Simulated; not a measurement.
Data:

YN:
Space group Fm-3m (No. 225); a = b = c = 4.906 Å, α = β = γ = 90.00°

```tsv
atom	site	symmetry	x	y	z
Y	4b	m-3m	0.5000	0.5000	0.5000
N	4a	m-3m	0.0000	0.0000	0.0000
```
(The calculation used a cell of 2 atoms; values per cell refer to that cell.)

This is the PBE-relaxed structure.

Q: All from PBE in a plane-wave PAW code, unless another level is named. Estimate the band gap.

A: 0.21 eV (indirect).

Q: Next, the hole effective mass, band 1 of 3 at the edge?

A: 1.0 along [100], 1.0 along [110], 0.49 along [111] (mₑ).

Q: What about the hole effective mass with spin–orbit coupling, band 2 of 2 at the edge?

A: 0.23 along [100], 0.27 along [110], 0.30 along [111] (mₑ).

Q: Give the Z2 indices of the occupied bands with spin–orbit coupling.

A: 0;(000).

Symmetry was held in the PBE relaxation. No spin polarisation was allowed. Scalar-relativistic: spin–orbit coupling is off unless named, which matters more the heavier the elements.

Potentials: the later of the program's two PAW sets.
